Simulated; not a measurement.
# Two states of MnSe

```
CELL_PARAMETERS angstrom
2.71957 2.71957 0.00000
-2.71957 2.71957 0.00000
0.00000 0.00000 5.43914
ATOMIC_POSITIONS crystal
Mn 0.00000 0.00000 0.00000
Mn 0.50000 0.50000 0.50000
Se 0.00000 0.00000 0.50000
Se 0.50000 0.50000 0.00000
```

Method: PBEsol, with U_eff = 1.8 eV on Mn d (all-electron-ortho-atomic projectors); PAW, plane waves to 420 eV, 6×6×5 Γ-centred mesh, gaussian occupations (width 0.0146 eV), atoms fixed.

State A: Mn1 up, Mn2 up (collinear spin). State B: Mn1 down, Mn2 up (collinear spin).

Which state is lower, and how do they differ?

State B is lower by 13.4 meV an atom at zero smearing.

| state | free energy (meV/atom) | largest moment in a small sphere (μB) | net moment (μB/cell) | gap on mesh (eV) | pressure (GPa) | largest force (eV/Å) |
| --- | --- | --- | --- | --- | --- | --- |
| A | 13.4 | 4.47 | 9.94 | metal | -0.7 | 0.00 |
| B | 0.0 | 4.43 | 0.00 | 0.09 (under the smearing) | -1.2 | 0.00 |

Origin: a known structure type with other elements, at an estimated volume, so it need not be a known compound.

Of two timed runs behind this (inputs of 4 atoms), the shorter took 47 s of wall time and the longer 2.3 min, on one thread (processor not recorded). The program was a development build.
